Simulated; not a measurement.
# How far is this Mg5TlO4 from the hull?

Theory: DFT PBE, scalar-relativistic, plane waves, PAW. Settings: cutoff 420 eV, Γ-centred meshes spaced at most about 0.3 Å⁻¹, and about 0.25 Å⁻¹ or finer for metals (2π included), Gaussian smearing. No spin polarisation.

Energies over the elements count from the elements' standard structures at the same level (O₂ as a molecule), with no fitted energy shifts.

Temperature and zero-point effects are left out. Spin–orbit coupling, which can matter for Tl, is left out. In Mg5TlO4 P4/mmm an odd number of electrons in the primitive cell allows no gap without spin; a larger cell or a magnetic state could open one.

The competitors are the elements and 11 reference phases of this chemical system (from databases or known types, among them Mg2Tl, Mg3Tl, Mg5Tl2, MgO, MgO2, MgTl, MgTl3, Tl2O), relaxed at the same level; other known phases may be missing.

The candidate was reached from: CeY4Zn5 type (P4/mmm).

```
Mg Tl O
1.0
     2.80042    0.00000    0.00000
     0.00000    2.80042    0.00000
     0.00000    0.00000   15.68616
Mg Tl O
5 1 4
Direct
  0.50000 0.50000 0.15941
  0.50000 0.50000 0.32964
  0.50000 0.50000 0.50000
  0.50000 0.50000 0.67036
  0.50000 0.50000 0.84059
  0.00000 0.00000 0.00000
  0.00000 0.00000 0.23641
  0.00000 0.00000 0.41217
  0.00000 0.00000 0.58783
  0.00000 0.00000 0.76359
```

The lowest competing mixture at this composition:

```tsv
phase	space group	source	share of atoms	ΔE_f (eV/atom)
MgO	Fm-3m (No. 225)	Materials Project	0.8000	-2.685
MgTl	Pm-3m (No. 221)	Materials Project	0.2000	-0.040
```

Task: What are the hull's energy here, the candidate's formation energy and its margin?

Result: The hull lies at -2.156 eV/atom, the weighted sum of the last column. The candidate has -1.367 eV/atom, which is 0.79 eV/atom above it. The candidate matches no cell in the subsets of the Crystallography Open Database and the Materials Project at hand. The margin is far too high for a likely synthesis.
